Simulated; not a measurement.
Is this Sn2AsSe stable against decomposition?

Level of theory: DFT PBE, scalar-relativistic, plane waves, PAW. All cells share a 420 eV cutoff and Γ-centred k meshes spaced at most about 0.3 Å⁻¹ (about 0.25 or finer for metals, 2π included). No spin polarisation.

Energies over the elements count from the elements' standard structures at the same level, with no fitted energy shifts. The references include grey tin.

Temperature and zero-point effects are left out. No dispersion correction is applied, so the spacing and binding between layers, chains or molecules are poorly described (SnSe Pnma). In Sn2AsSe P-3m1, Sn4As3 R-3m an odd number of electrons in the primitive cell allows no gap without spin; a larger cell or a magnetic state could open one. The reference forms of As and Se are held partly by dispersion forces, which this level lacks.

The competitors are the elements and 9 reference phases of this chemical system (from databases or known types, among them As2Se, As2Se3, As4Se3, AsSe, Sn3As4, Sn4As3, SnAs, SnSe), relaxed at the same level; other known phases may be missing.

The candidate was reached from: CuNiSb2 type (P-3m1).

```cif
data_structure
_symmetry_space_group_name_H-M 'P 1'
_symmetry_Int_Tables_number 1
_cell_length_a 4.0130
_cell_length_b 4.0130
_cell_length_c 7.4258
_cell_angle_alpha 90.000
_cell_angle_beta 90.000
_cell_angle_gamma 120.000
_cell_volume 103.57
loop_
_atom_site_label
_atom_site_type_symbol
_atom_site_fract_x
_atom_site_fract_y
_atom_site_fract_z
_atom_site_occupancy
Sn1 Sn 0.33333 0.66667 0.23628 1
Sn2 Sn 0.66667 0.33333 0.76372 1
As1 As 0.00000 0.00000 0.00000 1
Se1 Se 0.00000 0.00000 0.50000 1
```

Problem. Into what would it decompose?

Solution. Its formation energy is -0.124 eV/atom. The lowest competing mixture at this composition is this:

| phase | space group | source | share of atoms | ΔE_f (eV/atom) |
| --- | --- | --- | --- | --- |
| As | - | element | 0.0625 | -0.0005 |
| Sn4As3 | R-3m (No. 166) | Materials Project | 0.4375 | -0.074 |
| SnSe | Pnma (No. 62) | Materials Project | 0.5000 | -0.438 |

The lowest database cell of As (-0.0005) lies slightly below the reference, hence the non-zero entry.

The mixture lies at -0.251 eV/atom, and the candidate lies 127 meV/atom above it. The candidate matches no cell in the subsets of the Crystallography Open Database and the Materials Project at hand. Checks: imaginary modes on a 2×2×1 q mesh (to 61i cm⁻¹). So it is a saddle point, neither stable nor metastable.
